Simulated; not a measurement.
## Absorbers for cryogenic calorimeters

A cold calorimeter or bolometer resolves small energies when its absorber holds little heat, and in an insulator that falls as (T/Θ)³.

The yardstick is diamond. A cube of 1 mm edge at 1 K; all rows have a gap at this level.

**Data**

Where the numbers come from: Debye temperature: LDA, elastic tensor, Hill average; volume per atom, density: LDA, relaxed cell.

The figures follow from the printed values by these rules: C per volume = 1944 J/(K·mol)(T/Θ)³/(0.6022 V) = 3228 (T/Θ)³/V; thermodynamic noise = √(k_B T² C_total); relative noise = noise/noise_ref.

| crystal | Debye temperature (K) | V (Å³/atom) | density (g/cm³) | C (J/K per cm³) | noise (eV) | noise (relative) |
|---|---|---|---|---|---|---|
| diamond, reference | 2260 | 5.51 | 3.62 | 5.075e-8 | 165.2 | 1.00 |
| monoclinic ZrO2 | 590 | 11.35 | 6.01 | 1.385e-6 | 863.2 | 5.2 |
| SnO2 (Pbcn, oP12) | 507 | 11.62 | 7.18 | 2.132e-6 | 1071 | 6.5 |
| HfO2 (Pnma, oP12) | 487 | 9.52 | 12.24 | 2.936e-6 | 1257 | 7.6 |
| LiNbO3 (R-3, hR10) | 462 | 10.59 | 4.64 | 3.091e-6 | 1289 | 7.8 |
| CdIn2O4 (spinel) | 364 | 13.42 | 7.18 | 4.987e-6 | 1638 | 9.9 |

Runs started from generated or typed cells of the structure named: diamond; monoclinic ZrO2. No claim is made that this is a known or stable phase: LiNbO3 (R-3, hR10). Of the phases: diamond is metastable against graphite at zero pressure. Over 15 meV/atom above the lowest phase of their formula at hand: HfO2 (Pnma, oP12) (67 meV/atom, LDA), LiNbO3 (R-3, hR10) (31 meV/atom, r²SCAN). Known as high-pressure phases, here at zero pressure: SnO2 (Pbcn, oP12), HfO2 (Pnma, oP12; cotunnite type). Spin–orbit coupling is left out unless named.

**Worked example**

For CdIn2O4, step by step:

1. C = 3228 × (1/364)³/13.42 = 4.987e-6 J/K per cm³
2. noise: 1 × √(1.3806×10⁻²³ × 4.987e-6 × 0.00100)/1.602×10⁻¹⁹ = 1638 eV
3. relative noise: 1638/165.2 = 9.9

**Result**

By relative noise (lowest first): diamond (1.00 ± 0.092), monoclinic ZrO2 (5.2 ± 0.48), SnO2 (Pbcn, oP12) (6.5 ± 0.60), HfO2 (Pnma, oP12) (7.6 ± 0.70) ≈ LiNbO3 (R-3, hR10) (7.8 ± 0.72), CdIn2O4 (9.9 ± 0.91). The ± follows from allowances picked for this note (Debye temperature 6 %, volume per atom 4 %), carried to first order and added in quadrature, each row's own inputs moving alone; ≈ joins neighbours closer than their two ± added in quadrature. On this figure 0 of 5 candidates do clearly better than the reference.

The usual expectation is that Debye temperature falls with density (dense absorbers stop radiation well, but heavy atoms slow sound and lower Θ). These rows show that weakly (rank correlation −0.46 over 6 rows); without LiNbO3 (R-3, hR10) it is −0.82.

**Caveats**

Θ comes from averaged elastic constants. Free carriers, two-level defects, nuclear spins and metal films add heat capacity that the Debye law lacks. Where several phases of a formula are at hand, those over 0.1 eV/atom above the lowest were not drawn (by r²SCAN where it compared them, else by the largest value; a layered or molecular lowest phase counts only with a dispersion term); other phases could lie lower still. Each row is the phase named, which need not be the stable one under ambient conditions. The rows are a sample and no shortlist: familiar crystals first, some related and some not, whatever their agreement with measurement; tables with many equal figures were not kept. Limits of the draw: gap over 1 eV but for Si, Ge and GaAs, no magnets; for moduli and speeds, an anisotropy index under 2.5, no layered crystals; no unfamiliar magnets, and cubic perovskites only if shown or known to be stable. As a rule kept out of such tables: 4f compounds, open-shell compounds run without a Hubbard term, cells found unstable in the tests at hand, cells close to a higher symmetry, and runs set to a pressure or over 12 % in volume from the crystal's fullest run.
